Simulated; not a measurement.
Input file for the program:

Input:
```yaml
crystal:
  lattice:
    - [3.219500525, 0.0, 0.0]
    - [-1.6097502625, 2.7881692422, 0.0]
    - [0.0, 0.0, 20.78328]
  atoms:
    - { symbol: Ga, position: [0.3333333333, 0.6666666667, 0.0] }
    - { symbol: N, position: [0.3333333333, 0.6666666667, 0.094349] }
    - { symbol: Ga, position: [0.6666666667, 0.3333333333, 0.124143] }
    - { symbol: N, position: [0.6666666667, 0.3333333333, 0.218492] }
    - { symbol: Ga, position: [0.3333333333, 0.6666666667, 0.248286] }
    - { symbol: N, position: [0.3333333333, 0.6666666667, 0.342635] }
    - { symbol: Ga, position: [0.6666666667, 0.3333333333, 0.37243] }
    - { symbol: N, position: [0.6666666667, 0.3333333333, 0.466778] }
    - { symbol: Zn, position: [0.3333333333, 0.6666666667, 0.496573] }
    - { symbol: O, position: [0.3333333333, 0.6666666667, 0.592224] }
    - { symbol: Zn, position: [0.6666666667, 0.3333333333, 0.62243] }
    - { symbol: O, position: [0.6666666667, 0.3333333333, 0.718081] }
    - { symbol: Zn, position: [0.3333333333, 0.6666666667, 0.748286] }
    - { symbol: O, position: [0.3333333333, 0.6666666667, 0.843938] }
    - { symbol: Zn, position: [0.6666666667, 0.3333333333, 0.874143] }
    - { symbol: O, position: [0.6666666667, 0.3333333333, 0.969794] }
kpoints:
  mp_grid: { grid: [9, 9, 2] }
hamiltonian:
  xc: r2scan
  pseudopotentials: { paw: { folder: ./paw }, kind: paw }
scf:
  occupations: { method: gaussian, width: 0.05 }
relax:
  f_tol: 0.02
  max_steps: 150
  cell: {}
output: { eigenvalues: true }
```

Output (shortened):

```
Pseudopotential: Ga, paw, valence charge 13
Pseudopotential: N, paw, valence charge 5
Pseudopotential: Zn, paw, valence charge 12
Pseudopotential: O, paw, valence charge 6
Functional definition: r2SCAN
Crystal: 16 atoms, lattice volume = 186.561 Å³
Basis set: ecut = 500 eV, 4701 PW (Γ), exchange–correlation on 96×96×640 points (64 copies of the dense FFT grid, shifted against one another)
Bands: 88, of which v1, the nominal top of the filled ones, is band 72 counted from 1 (71 counted from 0)
Symmetry: 6 space group operations
Space group: P3m1 (ITA 156), of the structure as read, at distance tolerance 5.7e-5 Å
k-points: 24 of 162 (time reversal used)
SCF 1 converged in 30 iterations: F = -32282.747774 eV  dr2 = 9.58e-8
relax step   1: F+E_penalty+E_count = -32282.74777443 eV  Δ(F+E_penalty+E_count) = +0.000e0 eV  max|allowed force component| = 1.306e0 eV/Å  Δτ_max = 0.0000 Å  P = +0.847 GPa  Ω = 186.561 Å³  (30 SCF iters, dr2 threshold 1.00e-7 eV, accepted)
Crystal: 16 atoms, lattice volume = 187.223 Å³
Basis set: ecut = 500 eV, 4715 PW (Γ), exchange–correlation on 96×96×640 points (64 copies of the dense FFT grid, shifted against one another)
SCF 2 converged in 13 iterations: F = -32282.939413 eV  dr2 = 8.73e-7
relax step   2: F+E_penalty+E_count = -32282.93941301 eV  Δ(F+E_penalty+E_count) = -1.916e-1 eV  max|allowed force component| = 9.253e-1 eV/Å  Δτ_max = 0.0549 Å  P = +0.181 GPa  Ω = 187.223 Å³  energy of the carried Pulay correction = -5.321e-4 eV  (13 SCF …
Crystal: 16 atoms, lattice volume = 186.422 Å³
SCF 3 converged in 20 iterations: F = -32282.976494 eV  dr2 = 1.03e-7
relax step   3: F+E_penalty+E_count = -32282.97649392 eV  Δ(F+E_penalty+E_count) = -3.708e-2 eV  max|allowed force component| = 1.382e0 eV/Å  Δτ_max = 0.1200 Å  P = +2.258 GPa  Ω = 186.422 Å³  energy of the carried Pulay correction = +1.121e-4 eV  (20 SCF …
Crystal: 16 atoms, lattice volume = 188.533 Å³
Basis set: ecut = 500 eV, 4727 PW (Γ), exchange–correlation on 96×96×640 points (64 copies of the dense FFT grid, shifted against one another)
SCF 4 converged in 16 iterations: F = -32283.097392 eV  dr2 = 1.62e-7
relax step   4: F+E_penalty+E_count = -32283.09739209 eV  Δ(F+E_penalty+E_count) = -1.209e-1 eV  max|allowed force component| = 1.714e-1 eV/Å  Δτ_max = 0.0738 Å  P = -0.481 GPa  Ω = 188.533 Å³  energy of the carried Pulay correction = -1.579e-3 eV  (16 SCF …
Crystal: 16 atoms, lattice volume = 187.453 Å³
Basis set: ecut = 500 eV, 4713 PW (Γ), exchange–correlation on 96×96×640 points (64 copies of the dense FFT grid, shifted against one another)
SCF 5 converged in 14 iterations: F = -32283.114161 eV  dr2 = 1.02e-6
relax step   5: F+E_penalty+E_count = -32283.11416098 eV  Δ(F+E_penalty+E_count) = -1.677e-2 eV  max|allowed force component| = 1.645e-1 eV/Å  Δτ_max = 0.0611 Å  P = +0.544 GPa  Ω = 187.453 Å³  energy of the carried Pulay correction = -7.160e-4 eV  (14 SCF …
Crystal: 16 atoms, lattice volume = 187.951 Å³
SCF 6 converged in 10 iterations: F = -32283.112288 eV  dr2 = 1.02e-6
relax step   6: F+E_penalty+E_count = -32283.11228764 eV  Δ(F+E_penalty+E_count) = +1.873e-3 eV  max|allowed force component| = 2.979e-1 eV/Å  Δτ_max = 0.0390 Å  P = +0.084 GPa  Ω = 187.951 Å³  energy of the carried Pulay correction = -1.115e-3 eV  (10 SCF …
Crystal: 16 atoms, lattice volume = 188.151 Å³
SCF 7 converged in 17 iterations: F = -32283.119059 eV  dr2 = 1.02e-10
relax step   7: F+E_penalty+E_count = -32283.11905932 eV  Δ(F+E_penalty+E_count) = -4.898e-3 eV  max|allowed force component| = 1.865e-2 eV/Å  Δτ_max = 0.0189 Å  P = -0.048 GPa  Ω = 188.151 Å³  energy of the carried Pulay correction = -1.274e-3 eV  (17 SCF iters, accepted)
Crystal: 16 atoms, lattice volume = 188.067 Å³
SCF 8 converged in 11 iterations: F = -32283.119222 eV  dr2 = 1.38e-9
relax step   8: F+E_penalty+E_count = -32283.11922185 eV  Δ(F+E_penalty+E_count) = -1.625e-4 eV  max|allowed force component| = 5.311e-3 eV/Å  Δτ_max = 0.0037 Å  P = +0.011 GPa  Ω = 188.067 Å³  energy of the carried Pulay correction = -1.207e-3 eV  (11 SCF …
Crystal: 16 atoms, lattice volume = 188.067 Å³
SCF 9 converged in 10 iterations: F = -32283.120446 eV  dr2 = 5.17e-11
relax step   9: F+E_penalty+E_count = -32283.12044553 eV  Δ(F+E_penalty+E_count) = -1.224e-3 eV  max|allowed force component| = 5.334e-3 eV/Å  Δτ_max = 0.0000 Å  P = +0.013 GPa  Ω = 188.067 Å³  stress off target by 1.53e-2 GPa  SCF on the basis re-selected at …
SCF converged after 10 iterations
Free energy (F): -32283.120446 eV
Harris-Foulkes:  -32283.120446 eV  (|F-HF|=2.55e-11)
Internal energy: -32283.114620 eV  (E = F + TS)
E sigma→0 (E₀):  -32283.117533 eV
Entropy (-TS):   -0.005825 eV (-0.364 meV/atom)
Fermi energy:    9.859666 eV
--- Per-component energies (eV) ---
  E_band       = -0.766914
  E_kinetic    = 2219.418225
  E_local      = -14671.060079  (includes V_loc(G=0)·N_el)
  E_nonlocal   = 3316.057104
  E_hartree    = 6988.608543
  E_xc         = -1023.239140
  E_vxc        = -1168.921131  (∫ρ·V_xc dr)
  E_paw        = -16894.183422  (= ΣΔE_a)
  E_vpaw       = -3740.093765  (= ΣTr[D̂ρ^β])
  E_aug_tail   = 0.001267  (compensation charges beyond the density's cutoff)
  E_vtau       = 66.614460  (kinetic-family band-sum trace: ∫τ·v_τ [+ j·A + Jᵃ·Aᵃ] dr)
  E_ewald      = -12215.128365
  E_core_change = -3.588753  (= ΣΔE_core)
  E_smearing   = -0.005825  (= −TS)
  E_closure    =  0.000000  (closes the sum)
  Σ components = -32283.120446   (vs F -32283.120446, Δ=0.00e0)
--- Forces (eV/Å), atoms counted from 1 ---
  atom   1  Ga     0.00000000     0.00000000     0.00068284
  atom   2  N      0.00000000     0.00000000     0.00375984
  atom   3  Ga     0.00000000     0.00000000    -0.00086710
  atom   4  N      0.00000000     0.00000000    -0.00061309
  atom   5  Ga     0.00000000     0.00000000    -0.00408442
  atom   6  N      0.00000000     0.00000000    -0.00500170
  atom   7  Ga     0.00000000     0.00000000     0.00042761
  atom   8  N      0.00000000     0.00000000    -0.00082783
  atom   9  Zn     0.00000000     0.00000000     0.00533470
  atom  10  O      0.00000000     0.00000000    -0.00221254
  atom  11  Zn     0.00000000     0.00000000     0.00095105
  atom  12  O      0.00000000     0.00000000     0.00434767
  atom  13  Zn     0.00000000     0.00000000    -0.00227808
  atom  14  O      0.00000000     0.00000000    -0.00239324
  atom  15  Zn     0.00000000     0.00000000     0.00216372
  atom  16  O      0.00000000     0.00000000     0.00061609
  max |Σ_I F_I| component: 5.52e-6 eV/Å
--- Stress (GPa, compression-positive) ---
        0.015347       0.000000       0.000000
        0.000000       0.015347       0.000000
        0.000000       0.000000       0.009304
  P = ⅓ Tr σ = 0.0133 GPa (0.133 kbar)
--- Band table (eV; the first three rows and the last of 24) ---
  k-point 0: bands = ["-13.4505", "-11.6645", "-10.8847", "-10.1386", "-8.9847", "-8.0686", "-7.6085", "-7.6085", "-7.3002", "-7.3002", "-7.2083", "-7.0651", "-6.3961", "-6.3961", "-6.1556", "-6.1556", "-6.0138", "-5.8932", "-5.5326", "-5.5326", "-5.2946", …
  k-point 1: bands = ["-13.4505", "-11.6645", "-10.8847", "-10.1386", "-8.9847", "-8.0686", "-7.6085", "-7.6085", "-7.3002", "-7.3002", "-7.2084", "-7.0651", "-6.3961", "-6.3961", "-6.1557", "-6.1557", "-6.0138", "-5.8932", "-5.5326", "-5.5326", "-5.2946", …
  k-point 2: bands = ["-13.3971", "-11.6079", "-10.8313", "-10.0895", "-8.9158", "-8.0037", "-7.5865", "-7.5830", "-7.3131", "-7.3022", "-7.1485", "-7.0409", "-6.3768", "-6.3605", "-6.1683", "-6.1566", "-5.9543", "-5.8552", "-5.5133", "-5.4935", "-5.3062", …
  k-point 23: bands = ["-12.9400", "-11.0983", "-10.3517", "-9.6510", "-8.4603", "-7.5482", "-7.4555", "-7.3649", "-7.3588", "-7.0664", "-6.9053", "-6.7100", "-6.2961", "-6.2054", "-6.1888", "-6.0129", "-5.4550", "-5.4335", "-5.3326", "-5.3257", "-5.1660", …
--- Relaxed structure (8 steps of the walk, 7 accepted, 1 SCFs on fresh bases) ---
  F+E_penalty+E_count = -32283.12044553 eV   max|allowed force component| = 5.334e-3 eV/Å   (the final SCF, on the basis selected at the relaxed cell)
  cell:  # Å, volume = 188.0672 Å³
    - [3.2337169425627885, 1.0522262714757838e-18, 0.0]
    - [-1.6168584712813943, 2.8004810209075193, 0.0]
    - [0.0, 0.0, 20.767224460239166]
  atoms:
    - { symbol: Ga, position: [0.33333333333333326, 0.6666666666666666, 0.0012309516359035183] }
    - { symbol: N, position: [0.33333333333333326, 0.6666666666666666, 0.09302921160299918] }
    - { symbol: Ga, position: [0.6666666666666666, 0.3333333333333333, 0.1266663453878348] }
    - { symbol: N, position: [0.6666666666666666, 0.3333333333333333, 0.21817892119624288] }
    - { symbol: Ga, position: [0.33333333333333326, 0.6666666666666666, 0.25159767142833883] }
    - { symbol: N, position: [0.33333333333333326, 0.6666666666666666, 0.34315623762017383] }
    - { symbol: Ga, position: [0.6666666666666666, 0.3333333333333333, 0.37680022430388793] }
    - { symbol: N, position: [0.6666666666666666, 0.3333333333333333, 0.4683871748878008] }
    - { symbol: Zn, position: [0.33333333333333326, 0.6666666666666666, 0.4957951185328439] }
    - { symbol: O, position: [0.33333333333333326, 0.6666666666666666, 0.5970617070963822] }
    - { symbol: Zn, position: [0.6666666666666666, 0.3333333333333333, 0.6191161006487115] }
    - { symbol: O, position: [0.6666666666666666, 0.3333333333333333, 0.7201690544297833] }
    - { symbol: Zn, position: [0.33333333333333326, 0.6666666666666666, 0.7420676153839385] }
    - { symbol: O, position: [0.33333333333333326, 0.6666666666666666, 0.8437007018656647] }
    - { symbol: Zn, position: [0.6666666666666666, 0.3333333333333333, 0.8648873223864926] }
    - { symbol: O, position: [0.6666666666666666, 0.3333333333333333, 0.970737641593001] }
```

Cost: around 26 core-minutes (rough) on shared cores.

The start of the workflow was typed in or built on a structure type; the Crystallography Open Database copy checked does not list it. Whether it is the stable phase at ambient conditions was not checked. The cell was relaxed with r²SCAN under the symmetry of its start; its stability against distortions is not shown here. Spin–orbit coupling is left out wherever it is not named.

Potentials: the earlier of the program's two PAW sets. The files were generated under PBE; for other functionals the program regenerates the frozen cores, and for LDA and PBEsol the local potential too.

The program is a plane-wave DFT code.
